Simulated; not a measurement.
In plane-wave PAW LDA, HfO2 in the fluorite structure (Fm-3m) relaxes to a = 5.001 Å. Hf has 8 nearest neighbours from 2.17 Å (cubic); O has 4 nearest neighbours from 2.17 Å (tetrahedral). Against the elements it lies at -3.61 eV/atom, with no fitted shifts.

The Kohn–Sham gap is 3.66 eV (direct). The valence maximum lies at X and the conduction minimum at X (3 equivalent valleys). Electrons at the band edge weigh 0.68, 0.68, 1.1 mₑ (principal values). The hole mass is 0.28, 3.0, 3.0 mₑ (principal values).

An equation-of-state fit gives a bulk modulus of 282 GPa. The relaxed-ion elastic constants in GPa are C11 = 606, C12 = 120, C44 = 75.0. The elastic constants imply a Debye temperature near 506 K. Perturbation theory gives ε∞ = 5.40. Letting the ions move raises it to ε0 = 34.7. Born charges are Hf +5.59, O -2.79 e. The phonon dispersion is unstable, down to 156i cm⁻¹. Without the LO–TO term the highest mode at Γ lies at 596 cm⁻¹.

This is a known high-temperature phase of the composition, computed here at zero pressure and temperature. The cell was relaxed with LDA under the symmetry of its start. The run is not spin-polarised. The references are the lowest solids computed at this level, not always the standard phases (solids in place of the gases). Spin–orbit coupling is left out wherever it is not named.

Potentials: the later of the program's two PAW sets.
